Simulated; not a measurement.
## YP, first-principles data

YP:
```
CELL_PARAMETERS angstrom
      0.00000     2.83505     2.83505
      2.83505     0.00000     2.83505
      2.83505     2.83505     0.00000
ATOMIC_POSITIONS crystal
  P  0.00000 0.00000 0.00000
  Y  0.50000 0.50000 0.50000
```

Space group Fm-3m (No. 225), rock salt; conventional cell a = b = c = 5.6701 Å, α = β = γ = 90.00°.

Method: DFT-PBE with PAW potentials. Structure relaxed to zero pressure with the same functional. Other levels are named where they apply.

**Cell and energy**

```
Item                                                          Result
-----------------------------------------------------  -------------
Volume per atom                                             22.79 Å³
Density                                                   4.37 g/cm³
Formation energy from the elements (no fitted shifts)  -1.67 eV/atom
```

**Electronic structure**

```
Quantity                                                                     Value
------------------------------------  --------------------------------------------
Electronic character                                             metallic (no gap)
Density of states at the Fermi level  0.10 states/eV per atom (mean over ±0.08 eV)
```

**Mechanics**

```
Quantity                               Value
----------------------------------  --------
Bulk modulus (Birch–Murnaghan fit)  85.3 GPa
Pressure derivative B′                   3.9
```

The workflow started from an entry of the Crystallography Open Database (COD). Whether it is the stable phase at ambient conditions was not checked. The cell was relaxed with PBE under the symmetry of its start; whether a distortion lowers the energy is not shown. No spin polarisation was allowed. The references are the lowest solids computed at this level, not always the standard phases. Scalar-relativistic: spin–orbit coupling is off unless named, which matters more the heavier the elements.

Potentials: the later of the program's two PAW sets.
